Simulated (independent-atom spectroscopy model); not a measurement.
## Cr₄Cu₃Te₈: electron backscattering and penetration

Material: Cr₄Cu₃Te₈, density 6.476 g/cm³ (from a DFT-relaxed cell). Monte Carlo simulation with 6000 electron tracks, free-atom Dirac elastic cross sections and the Joy-Luo stopping power; no straggling, secondaries or channelling.

Beam tilt 70° from the normal.

```tsv
beam (keV)	backscatter coefficient	mean exit energy / beam energy	depth holding 99 % of tracks (nm)	median deposition depth (nm)	radius holding 90 % of exits (nm)
5	0.62	0.81	150	34	86
30	0.64	0.85	2600	670	1400
50	0.64	0.85	6000	1600	3300
```

Run: 1.9 s of CPU time on 1 thread of Intel(R) Xeon(R) Processor @ 2.60GHz (shared host), peak memory 0.87 GiB.
